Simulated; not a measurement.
TiPbO₃:
Space group P4mm (No. 99); a = b = 3.8427 Å, c = 4.4855 Å, α = β = γ = 90.00°

| atom | site | symmetry | x | y | z |
|---|---|---|---|---|---|
| Ti | 1b | 4mm | 0.5000 | 0.5000 | 0.5919 |
| Pb | 1a | 4mm | 0.0000 | 0.0000 | 0.1404 |
| O | 2c | 2mm. | 0.0000 | 0.5000 | 0.4889 |
| O | 1b | 4mm | 0.5000 | 0.5000 | 0.9801 |

Relaxed with r²SCAN.

Decompose the optical modes at the zone centre into irreducible representations, and say which are infrared and Raman allowed.

Point group 4mm: Γ_opt = 3A1 + B1 + 4E. Infrared: A1, E. Raman: A1, B1, E.

Assign frequencies (DFPT, DFT-r²SCAN with PAW potentials; without the LO–TO term).

E 99, A1 171, E 249, E 277, B1 285, A1 401, E 513, A1 739 cm⁻¹.

Subscripts of B labels follow the axes of the standard setting.

Its axis ratio c/a = 1.17 departs by over 6 % from that of the usual cell of this phase: another minimum, or an error of the functional. The cell was relaxed with r²SCAN under the symmetry of its start; phonons on a q-mesh show no instability. The run is not spin-polarised. Scalar-relativistic: spin–orbit coupling is off unless named, which matters more the heavier the elements.

Potentials: the earlier of the program's two PAW sets.
